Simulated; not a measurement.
Monolayer TiP4Si2 (MA2Z4 (octahedral core, outer Z over the far inner Z)-type, P-3m1 in the vacuum cell, 7 atoms) under equal strain ε along x and y, atoms relaxed, PBE in a plane-wave PAW code. Strained cells keep size and symmetry, so buckling is not allowed; words on stability below refer to the unstrained layer.

| ε (%) | tension xx (N/m) |
|---|---|
| -4 | ? |
| -2 | -4.53 |
| 0 | 0.00 |
| 2 | 4.06 |
| 4 | 7.59 |

**Question.** Fit the shown tensions and predict the withheld one.

**Answer.** A parabola gives σ = 0.01 + 214.6ε + (-625)ε² N/m, whose slope estimates C11 + C12. At ε = -0.04 that is -9.57 N/m. The run itself gave -9.63 N/m.

The layer was typed in or built on a layer type; whether it exists free-standing was not checked. Symmetry was held in the PBE relaxation; whether a distortion lowers the energy is not shown. No spin polarisation was allowed.

Potentials: the later of the program's two PAW sets.
